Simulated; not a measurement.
Input:

Input:
```yaml
crystal:
  lattice:
    - [-1.7021094135, 1.7021094135, 2.2676894183]
    - [1.7021094135, -1.7021094135, 2.2676894183]
    - [1.7021094135, 1.7021094135, -2.2676894183]
  atoms:
    - { symbol: In, position: [0.0, 0.0, 0.0] }
kpoints:
  mp_grid: { grid: [17, 17, 17] }
  band_path:
    path:
      - [[0.0, 0.0, 0.0], [0.0, 0.0, 0.5], [0.25, 0.25, 0.25], [0.0, 0.5, 0.0], [0.0, 0.0, 0.0], [0.5, 0.5, -0.5], [0.3908470674, 0.6091529326, -0.3908470674]]  # Γ-X-P-N-Γ-M-S
      - [[-0.3908470674, 0.3908470674, 0.3908470674], [0.0, 0.0, 0.0]]  # S_0-Γ
      - [[0.0, 0.0, 0.5], [-0.2816941347, 0.2816941347, 0.5]]  # X-R
      - [[0.5, 0.5, -0.2816941347], [0.5, 0.5, -0.5]]  # G-M
    npoints: 12
hamiltonian:
  xc: r2scan
  pseudopotentials: { kind: paw }
scf:
  n_extra_bands: 8
  convergence: { dr2_threshold: 0.0000000001 }
  occupations: { method: gaussian, width: 0.1 }
checkpoint: { write: metal.run }
output:
  forces: true
  stress: true
  eigenvalues: true
  cutoff_correction: 700 eV
  dos:
    e_range: [-15.0, 12.0]
    de: 0.05
    nscf_kmesh: { grid: [26, 26, 26] }
    projected: { site_lists: { cell: [In] } }
```

Output (shortened):

```
Pseudopotential: In, paw, valence charge 13
Functional definition: r2SCAN
Crystal: 1 atoms, lattice volume = 26.280 Å³
Basis set: ecut = 500 eV, 661 PW (Γ), exchange–correlation on 100×100×100 points (64 copies of the dense FFT grid, shifted against one another)
Bands: 15, of which v1, the nominal top of the filled ones, is band 7 counted from 1 (6 counted from 0)
Symmetry: 16 space group operations
Space group: I4/mmm (ITA 139), of the structure as read, at distance tolerance 3.0e-5 Å
k-points: 405 of 4913
SCF iter   1: F=—  HF=-5611.816744 eV  |F-HF|=—  |Δ(HF+E_count)|=         —  Δρ=7.83e-3  dr2=8.37e-3  dr2_τ=1.23e-3  ethr=1.77e-3  ⟨swp⟩=5.0  Hψ=33819  notcnv=0  defer=250
preconditioner: auto → none
SCF iter   2: F=—  HF=-5611.820698 eV  |F-HF|=—  |Δ(HF+E_count)|=   3.95e-3  Δρ=3.64e-3  dr2=1.84e-3  dr2_τ=7.72e-5  ethr=6.44e-5  ⟨swp⟩=3.0  Hψ=13943  notcnv=0  defer=1280
SCF iter   3: F=—  HF=-5611.820682 eV  |F-HF|=—  |Δ(HF+E_count)|=   1.60e-5  Δρ=3.58e-4  dr2=2.03e-5  dr2_τ=1.10e-6  ethr=1.41e-5  ⟨swp⟩=3.0  Hψ=7404  notcnv=0  defer=1280
SCF iter   4: F=—  HF=-5611.820702 eV  |F-HF|=—  |Δ(HF+E_count)|=   1.97e-5  Δρ=7.62e-5  dr2=1.35e-6  dr2_τ=8.30e-8  ethr=1.56e-7  ⟨swp⟩=3.0  Hψ=7407  notcnv=0  defer=1280
SCF iter   5: F=—  HF=-5611.820702 eV  |F-HF|=—  |Δ(HF+E_count)|=   5.37e-7  Δρ=1.88e-5  dr2=5.71e-8  dr2_τ=4.35e-9  ethr=1.04e-8  ⟨swp⟩=2.2  Hψ=7178  notcnv=0  defer=1280
SCF iter   6: F=—  HF=-5611.820703 eV  |F-HF|=—  |Δ(HF+E_count)|=   1.13e-7  Δρ=3.84e-6  dr2=4.01e-9  dr2_τ=3.95e-11  ethr=4.39e-10  ⟨swp⟩=2.1  Hψ=7330  notcnv=0  defer=1280
SCF iter   7: F=-5611.820703 eV  HF=-5611.820703 eV  |F-HF|=1.27e-11  |Δ(HF+E_count)|=   4.17e-9  Δρ=3.91e-7  dr2=2.53e-11  dr2_τ=1.28e-12  ethr=1.00e-12  ⟨swp⟩=8.7  Hψ=33321  notcnv=0
SCF 1 converged in 7 iterations: F = -5611.820703 eV  dr2 = 2.53e-11
NSCF: frozen V_eff on 112 k-points
NSCF: frozen V_eff on 1330 k-points
SCF converged after 7 iterations
Free energy (F): -5611.820703 eV
Harris-Foulkes:  -5611.820703 eV  (|F-HF|=1.27e-11)
Internal energy: -5611.819047 eV  (E = F + TS)
E sigma→0 (E₀):  -5611.819875 eV
Entropy (-TS):   -0.001655 eV (-1.655 meV/atom)
Estimated correction to a cutoff of 700 eV: -0.000454 eV
Fermi energy:    10.184039 eV
--- Per-component energies (eV) ---
  E_band       = -31.624629
  E_kinetic    = 241.209347
  E_local      = -1079.803266  (includes V_loc(G=0)·N_el)
  E_nonlocal   = 366.566076
  E_hartree    = 424.236860
  E_xc         = -201.517407
  E_vxc        = -107.637008  (∫ρ·V_xc dr)
  E_paw        = -4181.452861  (= ΣΔE_a)
  E_vpaw       = -308.086536  (= ΣTr[D̂ρ^β])
  E_aug_tail   = 0.000008  (compensation charges beyond the density's cutoff)
  E_vtau       = 7.653003  (kinetic-family band-sum trace: ∫τ·v_τ [+ j·A + Jᵃ·Aᵃ] dr)
  E_ewald      = -1182.023351
  E_core_change = 0.965546  (= ΣΔE_core)
  E_smearing   = -0.001655  (= −TS)
  E_closure    = 0.000000  (closes the sum)
  Σ components = -5611.820703   (vs F -5611.820703, Δ=0.00e0)
  [band-id]    e_kinetic+e_local+e_nonlocal+2·e_hartree+e_vxc+e_vpaw+e_augmentation_tail+e_vtau = -31.624656   (vs E_band -31.624629, Δ=-2.73e-5)
--- Forces (eV/Å), atoms counted from 1 ---
  atom   1  In     0.00000000     0.00000000     0.00000000
  max |Σ_I F_I| component: 0.0 eV/Å
--- Stress (GPa, compression-positive) ---
       -0.003023       0.000000       0.000000
        0.000000      -0.003023       0.000000
        0.000000       0.000000      -0.003367
  P = ⅓ Tr σ = -0.0031 GPa (-0.031 kbar)
--- Band table (eV; the first three rows and the last of 405) ---
  k-point 0: bands = ["-5.1466", "-5.1466", "-5.0671", "-4.9878", "-4.9076", "0.1469", "21.1990", "21.3945", "21.3945", "22.2569", "24.6777", "24.6777", "24.8558", "27.4875", "27.6045"]
  k-point 1: bands = ["-5.1538", "-5.1331", "-5.0579", "-4.9911", "-4.9073", "0.2489", "20.5506", "20.7534", "21.0510", "21.7855", "25.3265", "25.4356", "25.6236", "25.8387", "27.7288"]
  k-point 2: bands = ["-5.1744", "-5.0938", "-5.0314", "-5.0055", "-4.9025", "0.5562", "19.3348", "19.5590", "20.1820", "20.9648", "23.4475", "26.6773", "26.9751", "27.1810", "28.1153"]
  k-point 404: bands = ["-5.3245", "-5.2481", "-4.8026", "-4.7409", "-4.7356", "8.2284", "8.8713", "13.2347", "13.8730", "17.4966", "18.1456", "31.7251", "34.3071", "34.8769", "34.9767"]
```

Cost: about 60 core-seconds (a rough figure) on shared cores.

Its axis ratio c/a = 1.33 departs by over 6 % from that of the usual cell of this phase: another minimum, or an error of the functional. The r²SCAN relaxation kept the symmetry of its start; its stability against distortions is not shown here. Spin–orbit coupling is left out wherever it is not named.

Potentials: the later of the program's two PAW sets.

The program is a plane-wave DFT code.
